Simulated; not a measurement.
**GaGe3: distorted cells**

All numbers below come from DFT PBE, scalar-relativistic, plane waves, PAW.

Plane waves to 420 eV, a k mesh through Γ of 12×12×12 on the computed 4-atom cell and Gaussian smearing (0.10 eV); no spin polarisation.

Reference cell:

```
CELL_PARAMETERS angstrom
0.00000 3.38717 3.38717
3.38717 0.00000 3.38717
3.38717 3.38717 0.00000
ATOMIC_POSITIONS crystal
Ga 0.00000 0.00000 0.00000
Ge 0.25000 0.25000 0.25000
Ge 0.75000 0.75000 0.75000
Ge 0.50000 0.50000 0.50000
```

Each variant moves atoms of this cell by the vectors given, if any (Å), and then applies a symmetric strain (tensor components, Cartesian axes). The reference cell isn't relaxed at this level. Energies are per atom at zero smearing, counted from the lowest variant. Pressure is positive in compression.

1. strain (xx yy zz yz xz xy, %) 3.93 3.93 3.93 0.00 0.00 0.00
2. strain (xx yy zz yz xz xy, %) 4.27 4.27 4.27 0.00 0.00 0.00
3. strain (xx yy zz yz xz xy, %) 0.34 0.34 0.34 0.00 0.00 0.00

(1) Order the variants by energy, lowest first.

(2) Order them by pressure, highest first.

Answers

(1) 3 (0.0 meV/atom), 1 (44.8 meV/atom), 2 (52.2 meV/atom).

(2) 3 (-0.65 GPa), 1 (-5.42 GPa), 2 (-5.74 GPa).

Run times: 3 timed runs behind this (PBE single point; inputs of 4 atoms) took 5.1 to 7.5 s of wall time each, on one thread (processor not recorded). The program was a development build.
